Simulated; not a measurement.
AlN:
Space group Fm-3m (No. 225); a = 4.045 Å, b = 4.045 Å, c = 4.045 Å, α = 90.00°, β = 90.00°, γ = 90.00°

```json
[
 {"atom": "N", "site": "4a", "symmetry": "m-3m", "x": "0.0000", "y": "0.0000", "z": "0.0000"},
 {"atom": "Al", "site": "4b", "symmetry": "m-3m", "x": "0.5000", "y": "0.5000", "z": "0.5000"}
]
```
(The calculation used a cell of 2 atoms; values per cell refer to that cell.)

Relaxed with PBEsol.

Q: Give the optical modes at the zone centre with their infrared and Raman activity from DFPT, DFT-PBEsol with PAW potentials.

A: Transverse frequencies, without the LO–TO term; a row sums one degenerate level.

```
ω (cm⁻¹)  degeneracy  IR ((D/Å)²/amu)  Raman (Å⁴/amu)  activity  symmetry
--------  ----------  ---------------  --------------  --------  --------
463                3            66.19               0        IR       T1u
```

Q: How high does the top mode go among those that the LO–TO term moves?

A: 874 cm⁻¹ for q along x.

This is a known high-pressure phase of the composition, computed here at zero pressure and temperature. Symmetry was held in the PBEsol relaxation; phonons on a q-mesh show no instability.

Potentials: the later of the program's two PAW sets.
